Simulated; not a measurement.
Unnamed-code input:

Unnamed-code input:
```yaml
crystal:
  lattice:
    - [6.2610633005, 0.0, 0.0]
    - [-3.1305316503, 5.4222398729, 0.0]
    - [0.0, 0.0, 3.9624644692]
  atoms:
    - { symbol: Hf, position: [0.0, 0.5865113381, 0.5] }
    - { symbol: Hf, position: [0.5865113381, 0.0, 0.5] }
    - { symbol: Hf, position: [0.4134886619, 0.4134886619, 0.5] }
    - { symbol: Si, position: [0.6666666667, 0.3333333333, 0.0] }
    - { symbol: Si, position: [0.3333333333, 0.6666666667, 0.0] }
    - { symbol: Cu, position: [0.2465973695, 0.0, 0.0] }
    - { symbol: Cu, position: [0.7534026305, 0.7534026305, 0.0] }
    - { symbol: Cu, position: [0.0, 0.2465973695, 0.0] }
    - { symbol: Cu, position: [0.0, 0.0, 0.5] }
kpoints:
  mp_grid: { grid: [8, 8, 10] }
hamiltonian:
  xc: r2scan
  pseudopotentials: { kind: paw }
scf:
  occupations: { method: gaussian, width: 0.05 }
relax:
  f_tol: 0.01
  max_steps: 60
  cell: { stress_tol: 0.015 }
output: { eigenvalues: true }
```

Output (shortened):

```
Relaxation: its limit of steps is 60 (relax.max_steps)
Pseudopotentials: kind: paw
Pseudopotential: Hf, paw, valence charge 26
Pseudopotential: Si, paw, valence charge 4
Pseudopotential: Cu, paw, valence charge 19
Functional definition: r2SCAN
Crystal: 9 atoms, lattice volume = 134.522 Å³
Basis set: ecut = 500 eV, 3411 PW (Γ), exchange–correlation on 192×192×120 points (64 copies of the dense FFT grid, shifted against one another)
Bands: 98, of which v1, the nominal top of the filled ones, is band 81 counted from 1 (80 counted from 0)
Symmetry: 12 space group operations
Space group: P-62m (ITA 189), of the structure as read, at distance tolerance 5.1e-5 Å
k-points: 60 of 640 (time reversal used)
PAW frozen core: Hf, regenerated for the run's functional
PAW frozen core: Si, regenerated for the run's functional
PAW frozen core: Cu, regenerated for the run's functional
Initial wavefunctions: pseudopotential atomic-orbital guess
Eigensolver: davidson
Functional: x = r2scan, c = r2scan; τ floored in thin density (d = 2e-4 eV/Å³)
all-band conjugate gradients solve this SCF's bands
SCF 1 converged in 12 iterations: F = -75007.013169 eV  dr2 = 2.86e-8
relax step   1: F+E_penalty+E_count = -75007.01316935 eV  Δ(F+E_penalty+E_count) = +0.000e0 eV  max|allowed force component| = 2.288e-2 eV/Å  Δτ_max = 0.0000 Å  P = -0.011 GPa  Ω = 134.522 Å³  (12 SCF iters, dr2 threshold 1.00e-7 eV, accepted)
density extrapolation: transplant  |δρ|_rms = 7.602e-2 e/Å³  SAD shift = 2.275e-2 e/Å³
Crystal: 9 atoms, lattice volume = 134.519 Å³
Initial density: handed on by an earlier stage of this run
Initial wavefunctions: those handed on with the density
SCF 2 converged in 8 iterations: F = -75007.013299 eV  dr2 = 1.25e-8
relax step   2: F+E_penalty+E_count = -75007.01329876 eV  Δ(F+E_penalty+E_count) = -1.294e-4 eV  max|allowed force component| = 1.013e-2 eV/Å  Δτ_max = 0.0043 Å  P = -0.007 GPa  Ω = 134.519 Å³  energy of the carried Pulay correction = +7.215e-7 eV  (8 SCF …
density extrapolation: transplant  |δρ|_rms = 7.604e-2 e/Å³  SAD shift = 5.584e-3 e/Å³
Crystal: 9 atoms, lattice volume = 134.505 Å³
SCF 3 converged in 8 iterations: F = -75007.013320 eV  dr2 = 4.21e-9
relax step   3: F+E_penalty+E_count = -75007.01331989 eV  Δ(F+E_penalty+E_count) = -2.112e-5 eV  max|allowed force component| = 5.220e-4 eV/Å  Δτ_max = 0.0011 Å  P = +0.012 GPa  Ω = 134.505 Å³  energy of the carried Pulay correction = +4.414e-6 eV  (8 SCF …
density extrapolation: transplant  |δρ|_rms = 7.604e-2 e/Å³  SAD shift = 3.475e-4 e/Å³
Crystal: 9 atoms, lattice volume = 134.513 Å³
SCF 4 converged in 8 iterations: F = -75007.013318 eV  dr2 = 2.56e-10
relax step   4: F+E_penalty+E_count = -75007.01331824 eV  Δ(F+E_penalty+E_count) = +1.644e-6 eV  max|allowed force component| = 6.930e-5 eV/Å  Δτ_max = 0.0000 Å  P = +0.002 GPa  Ω = 134.513 Å³  energy of the carried Pulay correction = +2.181e-6 eV  (8 SCF …
Crystal: 9 atoms, lattice volume = 134.513 Å³
Initial wavefunctions: pseudopotential atomic-orbital guess (no wavefunctions were taken with the density)
SCF 5 converged in 8 iterations: F = -75007.013315 eV  dr2 = 9.27e-13
relax step   5: F+E_penalty+E_count = -75007.01331524 eV  Δ(F+E_penalty+E_count) = +2.998e-6 eV  max|allowed force component| = 6.552e-5 eV/Å  Δτ_max = 0.0000 Å  P = +0.002 GPa  Ω = 134.513 Å³  stress off target by 4.74e-3 GPa  SCF on the basis re-selected at …
SCF converged after 8 iterations
Stability not checked: this state was not tested for a lower state beside it, because too few of the mixer's solves of this state at the end of the SCF gave a …
Free energy (F): -75007.013315 eV
Harris-Foulkes:  -75007.013315 eV  (|F-HF|=1.46e-11)
Internal energy: -75007.008299 eV  (E = F + TS)
E sigma→0 (E₀):  -75007.010807 eV
Entropy (-TS):   -0.005016 eV (-0.557 meV/atom)
Fermi energy:    18.132343 eV
--- Per-component energies (eV) ---
  E_band       = -1468.030668
  E_kinetic    = 2553.778764
  E_local      = -34272.343933  (includes V_loc(G=0)·N_el)
  E_nonlocal   = -2137.493288
  E_hartree    = 15729.348430
  E_xc         = -1294.749668
  E_vxc        = -1488.916115  (∫ρ·V_xc dr)
  E_paw        = -28586.825031  (= ΣΔE_a)
  E_vpaw       = 2333.901654  (= ΣTr[D̂ρ^β])
  E_aug_tail   = 0.000605  (compensation charges beyond the density's cutoff)
  E_vtau       = 84.344733  (kinetic-family band-sum trace: ∫τ·v_τ [+ j·A + Jᵃ·Aᵃ] dr)
  E_ewald      = -26998.331446
  E_core_change = -0.392732  (= ΣΔE_core)
  E_smearing   = -0.005016  (= −TS)
  E_closure    = 0.000000  (closes the sum)
  Σ components = -75007.013315   (vs F -75007.013315, Δ=0.00e0)
--- Forces (eV/Å), atoms counted from 1 ---
  atom   1  Hf     0.00000863    -0.00001495     0.00000000
  atom   2  Hf    -0.00001727     0.00000000     0.00000000
  atom   3  Hf     0.00000863     0.00001495     0.00000000
  atom   4  Si     0.00000000     0.00000000     0.00000000
  atom   5  Si     0.00000000     0.00000000     0.00000000
  atom   6  Cu    -0.00006552     0.00000000     0.00000000
  atom   7  Cu     0.00003276     0.00005675     0.00000000
  atom   8  Cu     0.00003276    -0.00005675     0.00000000
  atom   9  Cu     0.00000000     0.00000000     0.00000000
  max |Σ_I F_I| component: 1.81e-16 eV/Å
--- Stress (GPa, compression-positive) ---
        0.004736       0.000000       0.000000
        0.000000       0.004736       0.000000
        0.000000       0.000000      -0.003318
  P = ⅓ Tr σ = 0.0021 GPa (0.021 kbar)
  The stress holds the Pulay correction. Without it, at fixed plane waves, as pw.x and ABINIT print it: P = -0.0394 GPa
  The stress includes an estimate of the error left by incomplete SCF convergence (largest component 0.0000 GPa).
--- Band table (eV; the first three rows and the last of 60) ---
  k-point 0: bands = ["-98.9368", "-98.9328", "-98.9328", "-98.9233", "-54.7893", "-54.7893", "-54.7700", "-54.7700", "-54.7635", "-54.7634", "-54.7395", "-54.7395", "-54.7029", "-54.6835", "-54.6835", "-54.6121", "-45.7576", "-45.7355", "-45.7355", …
  k-point 1: bands = ["-98.9367", "-98.9328", "-98.9328", "-98.9235", "-54.7892", "-54.7892", "-54.7702", "-54.7702", "-54.7642", "-54.7635", "-54.7399", "-54.7399", "-54.7013", "-54.6830", "-54.6830", "-54.6129", "-45.7575", "-45.7354", "-45.7354", …
  k-point 2: bands = ["-98.9361", "-98.9328", "-98.9328", "-98.9240", "-54.7889", "-54.7889", "-54.7707", "-54.7707", "-54.7662", "-54.7635", "-54.7410", "-54.7410", "-54.6971", "-54.6818", "-54.6818", "-54.6152", "-45.7572", "-45.7352", "-45.7352", …
  k-point 59: bands = ["-98.9345", "-98.9328", "-98.9328", "-98.9257", "-54.7881", "-54.7881", "-54.7723", "-54.7723", "-54.7706", "-54.7635", "-54.7434", "-54.7434", "-54.6858", "-54.6787", "-54.6787", "-54.6223", "-45.7469", "-45.7440", "-45.7349", …
  band table: 98 of 98 bands, residual norms ≤ 1.0e-3 eV
--- Relaxed structure (4 steps of the walk, 4 accepted, 1 SCFs on fresh bases) ---
  F+E_penalty+E_count = -75007.01331524 eV   max|allowed force component| = 6.552e-5 eV/Å   (the final SCF, on the basis selected at the relaxed cell)
to start a new deck from the relaxed geometry:
  cell:  # Å, volume = 134.5132 Å³
    - [6.263577469392733, 2.887922599988974e-11, 0.0]
    - [-3.131788734721377, 5.4244172070515155, 0.0]
    - [0.0, 0.0, 3.959035699278352]
  atoms:
    - { symbol: Hf, position: [5.551271834695455e-17, 0.5870253811007421, 0.5000000000000001] }
    - { symbol: Hf, position: [0.5870253811007421, 0.0, 0.5000000000000001] }
    - { symbol: Hf, position: [0.4129746188992581, 0.412974618899258, 0.5000000000000001] }
    - { symbol: Si, position: [0.6666666666666669, 0.33333333333333337, 0.0] }
    - { symbol: Si, position: [0.33333333333333337, 0.6666666666666669, 0.0] }
    - { symbol: Cu, position: [0.24667809924352527, 0.0, 0.0] }
    - { symbol: Cu, position: [0.7533219007564749, 0.753321900756475, 0.0] }
    - { symbol: Cu, position: [-1.3877787807814457e-17, 0.24667809924352524, 0.0] }
    - { symbol: Cu, position: [0.0, 0.0, 0.5000000000000001] }
```

Cost: around 10 core-minutes (rough) on shared cores.

The first step of the workflow began from a Materials Project structure, measured or hypothetical; the Crystallography Open Database copy checked does not list it. Whether it is the stable phase at ambient conditions was not checked. Symmetry was held in the r²SCAN relaxation; its stability against distortions is not shown here. No spin polarisation was allowed. Scalar-relativistic: spin–orbit coupling is off unless named, which matters more the heavier the elements.

Potentials: the later of the program's two PAW sets.

The unnamed code is a plane-wave DFT program.
